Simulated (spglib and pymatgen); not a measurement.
**TiFe in Pm-3m**

```cif
data_FeTi
_chemical_formula_sum 'Ti1 Fe1'
_space_group_name_H-M_alt 'Pm-3m'
_space_group_IT_number 221
_space_group_name_Hall '-P 4 2 3'
_cell_length_a 2.93868
_cell_length_b 2.93868
_cell_length_c 2.93868
_cell_angle_alpha 90.000
_cell_angle_beta 90.000
_cell_angle_gamma 90.000
loop_
_atom_site_label
_atom_site_type_symbol
_atom_site_symmetry_multiplicity
_atom_site_Wyckoff_symbol
_atom_site_fract_x
_atom_site_fract_y
_atom_site_fract_z
_atom_site_occupancy
Ti1 Ti 1 a 0.00000 0.00000 0.00000 1
Fe1 Fe 1 b 0.50000 0.50000 0.50000 1
```

Q: Decompose the zone-centre vibrations into irreducible representations and say which are IR or Raman active.

A: Point group m-3m, 2 atoms in the primitive cell, 6 modes. Γ = 2T1u. Acoustic: T1u. IR active: T1u. Raman active: none. Silent: none. (Labels as in phonopy's character tables, standard setting.)

The structure is the DFT-relaxed one (GGA, GGA+U or r2SCAN) of Materials Project entry mp-305. By spglib and pymatgen, symprec 0.01 Å.
